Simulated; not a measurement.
Input file for the unnamed code:

Unnamed-code input:
```yaml
crystal:
  lattice:
    - [8.4650267065, 0.0, 0.0]
    - [-4.2325133533, 7.3309281716, 0.0]
    - [0.0, 0.0, 6.0873327137]
  atoms:
    - { symbol: Zr, position: [0.3333333333, 0.6666666667, 0.5] }
    - { symbol: Zr, position: [0.6666666667, 0.3333333333, 0.5] }
    - { symbol: Zr, position: [0.6666666667, 0.3333333333, 0.0] }
    - { symbol: Zr, position: [0.3333333333, 0.6666666667, 0.0] }
    - { symbol: Zr, position: [0.7493985319, 0.0, 0.25] }
    - { symbol: Zr, position: [0.2506014681, 0.0, 0.75] }
    - { symbol: Zr, position: [0.7493985319, 0.7493985319, 0.75] }
    - { symbol: Zr, position: [0.2506014681, 0.2506014681, 0.25] }
    - { symbol: Zr, position: [0.0, 0.7493985319, 0.25] }
    - { symbol: Zr, position: [0.0, 0.2506014681, 0.75] }
    - { symbol: Sb, position: [0.3978211473, 0.0, 0.25] }
    - { symbol: Sb, position: [0.6021788527, 0.0, 0.75] }
    - { symbol: Sb, position: [0.3978211473, 0.3978211473, 0.75] }
    - { symbol: Sb, position: [0.6021788527, 0.6021788527, 0.25] }
    - { symbol: Sb, position: [0.0, 0.3978211473, 0.25] }
    - { symbol: Sb, position: [0.0, 0.6021788527, 0.75] }
    - { symbol: S, position: [0.0, 0.0, 0.5] }
    - { symbol: S, position: [0.0, 0.0, 0.0] }
kpoints:
  mp_grid: { grid: [6, 6, 7] }
hamiltonian:
  xc: r2scan
  pseudopotentials: { paw: { folder: ./paw }, kind: paw }
scf:
  occupations: { method: gaussian, width: 0.05 }
relax:
  f_tol: 0.01
  max_steps: 60
  cell: { stress_tol: 0.008 }
output: { eigenvalues: true }
```

Output (shortened):

```
Relaxation: its limit of steps is 60 (relax.max_steps)
Pseudopotentials: kind: paw
Pseudopotential: Zr, paw, valence charge 12
Pseudopotential: Sb, paw, valence charge 15
Pseudopotential: S, paw, valence charge 6
Functional definition: r2SCAN
Crystal: 18 atoms, lattice volume = 377.759 Å³
Basis set: ecut = 500 eV, 9551 PW (Γ), exchange–correlation on 256×256×180 points (64 copies of the dense FFT grid, shifted against one another)
Bands: 134, of which v1, the nominal top of the filled ones, is band 111 counted from 1 (110 counted from 0)
Symmetry: 24 space group operations
Space group: P63/mcm (ITA 193), of the structure as read, at distance tolerance 7.2e-5 Å
k-points: 28 of 252
PAW frozen core: Zr, regenerated for the run's functional
PAW frozen core: Sb, regenerated for the run's functional
PAW frozen core: S, regenerated for the run's functional
Initial density: superposition of atomic densities (chi_scale 0.1, normalization cell, long waves kept (reshape's long-wave potential 0.07 eV rms))
Initial wavefunctions: pseudopotential atomic-orbital guess
Eigensolver: davidson
Functional: x = r2scan, c = r2scan; τ floored in thin density (d = 2e-4 eV/Å³)
all-band conjugate gradients solve this SCF's bands
SCF 1 converged in 10 iterations: F = -82776.583408 eV  dr2 = 2.59e-8
relax step   1: F+E_penalty+E_count = -82776.58340820 eV  Δ(F+E_penalty+E_count) = +0.000e0 eV  max|allowed force component| = 2.780e-2 eV/Å  Δτ_max = 0.0000 Å  P = -0.077 GPa  Ω = 377.759 Å³  (10 SCF iters, dr2 threshold 1.00e-7 eV, accepted)
density extrapolation: transplant  |δρ|_rms = 2.887e-2 e/Å³  SAD shift = 1.842e-2 e/Å³
Crystal: 18 atoms, lattice volume = 377.427 Å³
Initial density: handed on by an earlier stage of this run
Initial wavefunctions: those handed on with the density
SCF 2 converged in 7 iterations: F = -82776.583110 eV  dr2 = 1.08e-8
relax step   2: F+E_penalty+E_count = -82776.58311030 eV  Δ(F+E_penalty+E_count) = +2.979e-4 eV  max|allowed force component| = 6.710e-2 eV/Å  Δτ_max = 0.0091 Å  P = +0.091 GPa  Ω = 377.427 Å³  energy of the carried Pulay correction = +1.290e-4 eV  (7 SCF …
density extrapolation: transplant  |δρ|_rms = 2.886e-2 e/Å³  SAD shift = 1.106e-2 e/Å³
Crystal: 18 atoms, lattice volume = 377.608 Å³
the search or the solves at the SCF's close seem to have found levels that the self-consistency loop had missed (the run counts 1) …
SCF 3 converged in 10 iterations: F = -82776.584338 eV  dr2 = 1.38e-12
relax step   3: F+E_penalty+E_count = -82776.58433808 eV  Δ(F+E_penalty+E_count) = -9.299e-4 eV  max|allowed force component| = 5.777e-4 eV/Å  Δτ_max = 0.0036 Å  P = +0.011 GPa  Ω = 377.608 Å³  energy of the carried Pulay correction = +5.853e-5 eV  (10 SCF iters, accepted)
density extrapolation: transplant  |δρ|_rms = 2.886e-2 e/Å³  SAD shift = 9.943e-4 e/Å³
Crystal: 18 atoms, lattice volume = 377.732 Å³
SCF 4 converged in 6 iterations: F = -82776.584329 eV  dr2 = 1.16e-9
relax step   4: F+E_penalty+E_count = -82776.58432910 eV  Δ(F+E_penalty+E_count) = +8.980e-6 eV  max|allowed force component| = 4.255e-3 eV/Å  Δτ_max = 0.0003 Å  P = -0.015 GPa  Ω = 377.732 Å³  energy of the carried Pulay correction = +1.014e-5 eV  (6 SCF …
density extrapolation: transplant  |δρ|_rms = 2.885e-2 e/Å³  SAD shift = 3.108e-4 e/Å³
Crystal: 18 atoms, lattice volume = 377.679 Å³
SCF 5 converged in 6 iterations: F = -82776.584359 eV  dr2 = 4.14e-10
relax step   5: F+E_penalty+E_count = -82776.58435915 eV  Δ(F+E_penalty+E_count) = -3.005e-5 eV  max|allowed force component| = 2.626e-4 eV/Å  Δτ_max = 0.0003 Å  P = +0.001 GPa  Ω = 377.679 Å³  energy of the carried Pulay correction = +3.091e-5 eV  (6 SCF …
Crystal: 18 atoms, lattice volume = 377.679 Å³
Initial wavefunctions: pseudopotential atomic-orbital guess (no wavefunctions were taken with the density)
SCF 6 converged in 6 iterations: F = -82776.584301 eV  dr2 = 4.30e-12
relax step   6: F+E_penalty+E_count = -82776.58430093 eV  Δ(F+E_penalty+E_count) = +5.822e-5 eV  max|allowed force component| = 2.646e-4 eV/Å  Δτ_max = 0.0000 Å  P = +0.001 GPa  Ω = 377.679 Å³  stress off target by 2.28e-3 GPa  SCF on the basis re-selected at …
SCF converged after 6 iterations
Stability not checked: this state was not tested for a lower state beside it, because too few of the mixer's solves of this state at the end of the SCF gave a …
Free energy (F): -82776.584301 eV
Harris-Foulkes:  -82776.584301 eV  (|F-HF|=4.37e-11)
Internal energy: -82776.574395 eV  (E = F + TS)
E sigma→0 (E₀):  -82776.579348 eV
Entropy (-TS):   -0.009906 eV (-0.550 meV/atom)
Fermi energy:    15.354899 eV
--- Per-component energies (eV) ---
  E_band       = -1540.878180
  E_kinetic    = 4376.583960
  E_local      = -13934.380516  (includes V_loc(G=0)·N_el)
  E_nonlocal   = 3169.655554
  E_hartree    = 5352.223162
  E_xc         = -2210.350702
  E_vxc        = -2784.120972  (∫ρ·V_xc dr)
  E_paw        = -58471.015878  (= ΣΔE_a)
  E_vpaw       = -3234.266819  (= ΣTr[D̂ρ^β])
  E_aug_tail   = 0.000157  (compensation charges beyond the density's cutoff)
  E_vtau       = 161.204128  (kinetic-family band-sum trace: ∫τ·v_τ [+ j·A + Jᵃ·Aᵃ] dr)
  E_ewald      = -21060.459523
  E_core_change = 1.169390  (= ΣΔE_core)
  E_smearing   = -0.009906  (= −TS)
  E_closure    = 0.000000  (closes the sum)
  Σ components = -82776.584301   (vs F -82776.584301, Δ=0.00e0)
--- Forces (eV/Å), atoms counted from 1 ---
  atom   1  Zr     0.00000000     0.00000000     0.00000000
  atom   2  Zr     0.00000000     0.00000000     0.00000000
  atom   3  Zr     0.00000000     0.00000000     0.00000000
  atom   4  Zr     0.00000000     0.00000000     0.00000000
  atom   5  Zr    -0.00007820     0.00000000     0.00000000
  atom   6  Zr     0.00007820     0.00000000     0.00000000
  atom   7  Zr    -0.00003910    -0.00006772     0.00000000
  atom   8  Zr     0.00003910     0.00006772     0.00000000
  atom   9  Zr     0.00003910    -0.00006772     0.00000000
  atom  10  Zr    -0.00003910     0.00006772     0.00000000
  atom  11  Sb    -0.00026465     0.00000000     0.00000000
  atom  12  Sb     0.00026465     0.00000000     0.00000000
  atom  13  Sb    -0.00013232    -0.00022919     0.00000000
  atom  14  Sb     0.00013232     0.00022919     0.00000000
  atom  15  Sb     0.00013232    -0.00022919     0.00000000
  atom  16  Sb    -0.00013232     0.00022919     0.00000000
  atom  17  S      0.00000000     0.00000000     0.00000000
  atom  18  S      0.00000000     0.00000000     0.00000000
  max |Σ_I F_I| component: 8.70e-18 eV/Å
--- Stress (GPa, compression-positive) ---
        0.002276       0.000000       0.000000
        0.000000       0.002276       0.000000
        0.000000       0.000000      -0.000556
  P = ⅓ Tr σ = 0.0013 GPa (0.013 kbar)
  The stress holds the Pulay correction. Without it, at fixed plane waves, as pw.x and ABINIT print it: P = -0.0610 GPa
  The stress includes an estimate of the error left by incomplete SCF convergence (largest component  0.0000 GPa …
--- Band table (eV; the first three rows and the last of 28) ---
  k-point 0: bands = ["-35.9427", "-35.9289", "-35.9289", "-35.9244", "-35.9204", "-35.9204", "-35.4741", "-35.4740", "-35.3822", "-35.3821", "-14.7531", "-14.7531", "-14.7465", "-14.7465", "-14.7440", "-14.7440", "-14.7323", "-14.7318", "-14.7255", …
  k-point 1: bands = ["-35.9418", "-35.9285", "-35.9285", "-35.9253", "-35.9208", "-35.9208", "-35.4696", "-35.4695", "-35.3868", "-35.3867", "-14.7540", "-14.7540", "-14.7465", "-14.7465", "-14.7456", "-14.7456", "-14.7353", "-14.7337", "-14.7234", …
  k-point 2: bands = ["-35.9392", "-35.9279", "-35.9273", "-35.9273", "-35.9220", "-35.9220", "-35.4570", "-35.4569", "-35.3996", "-35.3996", "-14.7554", "-14.7554", "-14.7504", "-14.7504", "-14.7441", "-14.7441", "-14.7391", "-14.7375", "-14.7271", …
  k-point 27: bands = ["-35.9351", "-35.9312", "-35.9258", "-35.9258", "-35.9239", "-35.9239", "-35.4386", "-35.4386", "-35.4182", "-35.4182", "-14.7516", "-14.7516", "-14.7505", "-14.7505", "-14.7497", "-14.7471", "-14.7417", "-14.7357", "-14.7286", …
  band table: 134 of 134 bands, residual norms ≤ 1.0e-3 eV
--- Relaxed structure (5 steps of the walk, 4 accepted, 1 SCFs on fresh bases) ---
  F+E_penalty+E_count = -82776.58430093 eV   max|allowed force component| = 2.646e-4 eV/Å   (the final SCF, on the basis selected at the relaxed cell)
to start a new deck from the relaxed geometry:
  cell:  # Å, volume = 377.6791 Å³
    - [8.456888351046963, 2.8839600147695818e-11, 0.0]
    - [-4.228444175548458, 7.323880148960943, 0.0]
    - [0.0, 0.0, 6.097771357291523]
  atoms:
    - { symbol: Zr, position: [0.33333333333333337, 0.6666666666666667, 0.5] }
    - { symbol: Zr, position: [0.6666666666666667, 0.33333333333333337, 0.5] }
    - { symbol: Zr, position: [0.6666666666666667, 0.33333333333333337, 0.0] }
    - { symbol: Zr, position: [0.33333333333333337, 0.6666666666666667, 0.0] }
    - { symbol: Zr, position: [0.7498923488531184, 0.0, 0.25] }
    - { symbol: Zr, position: [0.2501076511468816, 0.0, 0.7500000000000001] }
    - { symbol: Zr, position: [0.7498923488531186, 0.7498923488531185, 0.7500000000000001] }
    - { symbol: Zr, position: [0.2501076511468816, 0.25010765114688155, 0.25] }
    - { symbol: Zr, position: [1.1102230246251565e-16, 0.7498923488531185, 0.25] }
    - { symbol: Zr, position: [0.0, 0.25010765114688155, 0.7500000000000001] }
    - { symbol: Sb, position: [0.398275591090004, 0.0, 0.25] }
    - { symbol: Sb, position: [0.6017244089099961, 0.0, 0.7500000000000001] }
    - { symbol: Sb, position: [0.398275591090004, 0.398275591090004, 0.7500000000000001] }
    - { symbol: Sb, position: [0.601724408909996, 0.6017244089099961, 0.25] }
    - { symbol: Sb, position: [0.0, 0.39827559109000393, 0.25] }
    - { symbol: Sb, position: [5.551115123125783e-17, 0.6017244089099961, 0.7500000000000001] }
    - { symbol: S, position: [0.0, 0.0, 0.5] }
    - { symbol: S, position: [0.0, 0.0, 0.0] }
```

Cost: roughly 13 core-minutes on shared cores.

Space group P6_3/mcm. The workflow started from a Materials Project entry (that database holds measured and hypothetical structures alike); the Crystallography Open Database copy checked does not list it. Whether it is the stable phase at ambient conditions was not checked. The r²SCAN relaxation kept the symmetry of its start; whether a distortion lowers the energy is not shown. The run is not spin-polarised. Spin–orbit coupling is left out wherever it is not named.

Potentials: the earlier of the program's two PAW sets. The files were generated under PBE; for other functionals the program regenerates the frozen cores, and for LDA and PBEsol the local potential too.

The unnamed code is a plane-wave DFT program.
